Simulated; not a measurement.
A starting guess for Li6PS5Cl:

```
CELL_PARAMETERS angstrom
      0.00000     4.93000     4.93000
      4.93000     0.00000     4.93000
      4.93000     4.93000     0.00000
ATOMIC_POSITIONS crystal
  Cl 0.00000 0.00000 0.00000
  P  0.50000 0.50000 0.50000
  S  0.75000 0.75000 0.75000
  S  0.86000 0.38000 0.38000
  S  0.38000 0.38000 0.86000
  S  0.38000 0.38000 0.38000
  S  0.38000 0.86000 0.38000
  Li 0.52300 0.97700 0.97700
  Li 0.97700 0.97700 0.52300
  Li 0.52300 0.52300 0.97700
  Li 0.97700 0.52300 0.52300
  Li 0.97700 0.52300 0.97700
  Li 0.52300 0.97700 0.52300
```

### Question
What pressure and largest force component does r²SCAN (plane waves, PAW) find here?

### Answer
3.4 GPa and 0.26 eV/Å.

### Question
Cell and atoms are relaxed under the start's symmetry. What changes?

### Answer
The volume grows by 11.1 % and the energy changes by -25 meV/atom; space group F-43m. Structure at the end of this first relaxation, on a 4×4×4 k-mesh:
```
CELL_PARAMETERS angstrom
      0.00000     5.10538     5.10538
      5.10538     0.00000     5.10538
      5.10538     5.10538     0.00000
ATOMIC_POSITIONS crystal
  Cl 0.00000 0.00000 0.00000
  P  0.50000 0.50000 0.50000
  S  0.75000 0.75000 0.75000
  S  0.84711 0.38430 0.38430
  S  0.38430 0.38430 0.84711
  S  0.38430 0.38430 0.38430
  S  0.38430 0.84711 0.38430
  Li 0.52328 0.97672 0.97672
  Li 0.97672 0.97672 0.52328
  Li 0.52328 0.52328 0.97672
  Li 0.97672 0.52328 0.52328
  Li 0.97672 0.52328 0.97672
  Li 0.52328 0.97672 0.52328
```

The start of the workflow was typed in or built on a structure type; the Crystallography Open Database copy checked does not list it. It is an ordered model: symmetry holds each Li midway between two split sites, over which Li is disordered in the real crystal, so the change in volume is that of this model. The r²SCAN relaxation kept the symmetry of its start; its stability against distortions is not shown here.

Potentials: the later of the program's two PAW sets.
